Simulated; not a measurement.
# Data sheet: AlSi$_{3}$C$_{3}$N (DFT)

AlSi3C3N:
```
AlSi3C3N
1.0
    3.10676     0.00000     0.00000
   -1.55338     2.69053     0.00000
    0.00000     0.00000    10.06872
Al N Si C
1 1 3 3
Direct
  0.33333   0.66667   0.98759
  0.33333   0.66667   0.19729
  0.66667   0.33333   0.25287
  0.33333   0.66667   0.50334
  0.66667   0.33333   0.75521
  0.66667   0.33333   0.43544
  0.33333   0.66667   0.68688
  0.66667   0.33333   0.93586
```

Space group P3m1 (No. 156); conventional cell a = b = 3.107 Å, c = 10.069 Å, α = β = 90.00°, γ = 120.00°.

Method: plane-wave PAW PBEsol. The cell and atoms are relaxed at this level. Other levels are named where they apply.

**Cell and energy**

| Quantity | Result |
|---|---|
| Volume per atom | 10.52 Å³ |
| Density | 3.18 g/cm³ |
| Formation energy from the elements (no fitted shifts) | -0.25 eV/atom |

**Electronic structure**

| Quantity | Value |
|---|---|
| Electronic character | metallic (no gap) |
| Density of states at the Fermi level | 0.16 states/eV per atom (mean over ±0.08 eV) |

**Mechanics**

| Item | Value |
|---|---|
| Bulk modulus (Birch–Murnaghan fit) | 187 GPa |
| Pressure derivative B′ | 4.9 |

**Phonons**

| Item | Value |
|---|---|
| Highest zone-centre frequency | 926 cm^-1 |
| Zone-centre stability | no imaginary mode at Γ |

The start of the workflow was typed in or built on a structure type; neither database checked (COD, Materials Project) lists it. Its standing as an ambient phase is unchecked. The PBEsol relaxation kept the symmetry of its start. As this level gives no gap, phonon frequencies hold no LO–TO term and depend on the k-mesh and smearing (Fermi–Dirac, 0.1 eV here). The references are the lowest solids computed at this level, not always the standard phases (solids in place of the gases).

Potentials: the earlier of the program's two PAW sets. The files were generated under PBE; for other functionals the program regenerates the frozen cores, and for LDA and PBEsol the local potential too.
